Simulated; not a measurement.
ZrP₄Si₂:
```yaml
crystal:
  lattice:
    - [3.61201, 0.00000, 0.00000]
    - [-1.80601, 3.12809, 0.00000]
    - [0.00000, 0.00000, 45.00000]
  atoms:
    - { symbol: P, position: [0.33333, 0.66667, 0.39429] }
    - { symbol: Si, position: [0.66667, 0.33333, 0.41571] }
    - { symbol: P, position: [0.66667, 0.33333, 0.46508] }
    - { symbol: Zr, position: [0.00000, 0.00000, 0.50000] }
    - { symbol: P, position: [0.33333, 0.66667, 0.53492] }
    - { symbol: Si, position: [0.33333, 0.66667, 0.58429] }
    - { symbol: P, position: [0.66667, 0.33333, 0.60571] }
```
Free-standing layer in the xy plane with vacuum along z and no interaction between images.

Relaxed with PBE.

All from the unnamed program at the PBE level (PAW), unless another level is named. Give the highest zone-centre frequency.

540 cm⁻¹.

Predict the dynamical stability at Γ.

no clearly imaginary mode.

Space group P-3m1 (MA2Z4 (octahedral core, outer Z over the far inner Z)-type). The layer was typed in or built on a layer type; whether it exists free-standing was not checked. The cell was relaxed with PBE under the symmetry of its start. The run is not spin-polarised. As this level gives no gap, phonon frequencies hold no LO–TO term and depend on the k-mesh and smearing (Fermi–Dirac, 0.1 eV here).

Potentials: the later of the program's two PAW sets.
